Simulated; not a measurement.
**Th2CN**

The computed numbers are results of PBEsol, scalar-relativistic (no spin polarisation) in a plane-wave PAW code at 420 eV, Γ-centred 10×10×10 mesh, 0.05 eV Gaussian smearing. The datasets are the program's generated set soft_2.

```xyz
4
Lattice="1.8560 1.0715 6.0028 -1.8560 1.0715 6.0028 0.0000 -2.1431 6.0028" Properties=species:S:1:pos:R:3 pbc="T T T"
C     0.0000    0.0000    0.0000
N     0.0000    0.0000    9.0042
Th    0.0000    0.0000    4.4899
Th    0.0000    0.0000   13.5184
```

The chain of runs began from a structure of the Materials Project database, expanded in volume; all values here are this work's own. Such entries can be computed or ordered models and not known phases.

The run above is the reference. The same cell was run again with other input settings; several of them aren't fit for production, so the rows show the settings' effect and aren't properties of the material.

| keys changed | outcome | ΔE (meV/atom) | P (GPa) | gap on the mesh (eV) | cell moment (μB) | largest force component (eV/Å) | SCF iterations | rough core-seconds | new warnings |
| --- | --- | --- | --- | --- | --- | --- | --- | --- | --- |
| none (reference) | converged | 0.0 | 0.0 | metal | – | 0.005 | – | – | – |
| hamiltonian.hubbard: {"sites": [{"species": "Th", "l": "f", "u_eff": 6.0}], "double_counting": "fll"}; hamiltonian.pseudopotentials: {"kind": "paw", "source": "jth"}; basis.xc_grid: 2 | refused | – | – | – | – | – | 0 | 0.1 | – |
| scf.algorithm: "direct_min"; hamiltonian.hubbard: {"sites": [{"species": "Th", "l": "f", "u_eff": 4.0}], "double_counting": "amf"}; scf.occupations.method: "gaussian" → "methfessel_paxton"; scf.occupations.width: 0.05 → 0.025 | converged | – | -0.1 | metal | – | 0.006 | 12 | 150 | filled band counts differ across k points |
| basis.ecutwfc: 420 → "600 eV" | converged | -2.8 | 0.0 | metal | – | 0.006 | 7 | 50 | – |

ΔE is the energy with the smearing extrapolated to zero. It is left out where the change alters the Hamiltonian or the spin treatment. The varied runs start from atomic densities (corrected by the program's trained start where that serves), with the default search for lower states unless a row changes it.

- Message for «hamiltonian.hubbard: {"sites": [{"species": "Th", "l": "f", "u_eff": 6.0}], "double_counting": "fll"}; hamiltonian.pseudopotentials: {"kind": "paw", "source": "jth"}; basis.xc_grid: 2»: inconsistent input (hamiltonian.pseudopotentials.source, hamiltonian.xc, hamiltonian.pseudopotentials.xc_functional): this build's library has no table of `source: jth` for `kind: paw` and the PBEsol files: it has one for `kind: paw` and the PBE files, or for `kind: paw` and the LDA files. Leave `source` out

Question: What happens with these changes: kpoints.mp_grid.shift: [0.5, 0.5, 0.5]; hamiltonian.hubbard: {"sites": [{"species": "Th", "l": "f", "u_eff": 2.0}], "double_counting": "fll"}?

Answer: outcome converged, P (GPa) 1.9, gap on the mesh (eV) metal, largest force component (eV/Å) 0.066, SCF iterations 10, rough core-seconds 40, new warnings filled band counts differ across k points.

1 further run (cut off, refused for memory, with changed atoms or starts, or in doubt) is left out.

Of the reference: No spin–orbit coupling, a notable omission for heavy elements. The cell is a metal with an odd number of electrons, and spin polarisation wasn't tried.
